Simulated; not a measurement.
## ZrTi2: course of a relaxation

Level of theory: DFT PBEsol, scalar-relativistic, plane waves, PAW. Settings: 420 eV cutoff, 14×14×14 k-mesh, Gaussian smearing of 0.10 eV, no spin polarisation.

What was changed: 1 of 3 Ti sites taken by Zr, cell and atoms relaxed.

Command:

```bash
dft run input.yaml --threads 1 --pin off --max-ram 2560MiB --backend cpu --events-out ev --progress --plain --runs-dir out
```

Input:

```yaml
crystal:
  lattice:
    - [0.0, 2.0957877498, -2.0957877498]
    - [4.1915754996, 0.0, 0.0]
    - [-2.0957877498, -4.1915754996, -2.0957877498]
  atoms:
    - { symbol: Ti, position: [0.3333333333, 0.3333333333, 0.6666666667] }
    - { symbol: Ti, position: [0.6666666667, 0.6666666667, 0.3333333333] }
    - { symbol: Zr, position: [0.0, 0.0, 0.0] }
basis:
  ecutwfc: 420
kpoints:
  mp_grid: { grid: [14, 14, 14] }
hamiltonian:
  xc: pbesol
scf:
  occupations: { method: gaussian, width: 0.1 }
output:
  forces: true
  stress: true
  eigenvalues: true
  write_density: true
  write_potential: true
  elf: true
  volumetric_format: npy
relax:
  adjacent_minimum: "off"
  f_tol: 0.015
  max_steps: 60
  cell: { stress_tol: 0.15 }
```

F is the free energy. Steps run on the plane waves of an earlier cell, but the last one, and at times one on the way, on a freshly chosen basis, so a repeated geometry can differ a little in energy.

Steps:

| step | F − F(1) (eV) | largest force component (eV/Å) | V (Å³/atom) | P (GPa) |
| --- | --- | --- | --- | --- |
| 1 | 0.0000 | 0.245 | 18.411 | 0.67 |
| 2 | -0.0179 | 0.075 | 18.683 | -0.80 |
| 3 | -0.0259 | 0.013 | 18.488 | 0.27 |
| 4 | -0.0282 | 0.018 | 18.525 | 0.05 |
| 5 | -0.0295 | 0.012 | 18.514 | 0.15 |
| 6 | -0.0296 | 0.000 | 18.544 | 0.01 |
| 7 | -0.0297 | 0.000 | 18.544 | 0.01 |

Relaxed structure:

```cif
data_structure
_symmetry_space_group_name_H-M 'P 1'
_symmetry_Int_Tables_number 1
_cell_length_a 3.0208
_cell_length_b 4.0494
_cell_length_c 5.2023
_cell_angle_alpha 112.905
_cell_angle_beta 106.878
_cell_angle_gamma 90.000
_cell_volume 55.63
loop_
_atom_site_label
_atom_site_type_symbol
_atom_site_fract_x
_atom_site_fract_y
_atom_site_fract_z
_atom_site_occupancy
Ti1 Ti 0.32373 0.32373 0.64745 1
Ti2 Ti 0.67627 0.67627 0.35255 1
Zr1 Zr 0.00000 0.00000 0.00000 1
```

It takes space group Immm (No. 71, orthorhombic). The conventional cell has a = 3.021 Å, b = 4.049 Å, c = 9.096 Å, α = 90.00°, β = 90.00°, γ = 90.00°. Ti (site symmetry mm2) is surrounded by 7 Ti at 2.86 to 3.21 Å and 5 Zr at 2.94 to 2.99 Å. Around Zr (site symmetry mmm) lie 10 Ti at 2.94 to 2.99 Å and 2 Zr at 3.02 Å.

The run converged. Time: 3.8 min on 1 thread of AMD EPYC 7R43 64-Core Processor (Zen 3), with other jobs on the host, peak memory 0.75 GiB.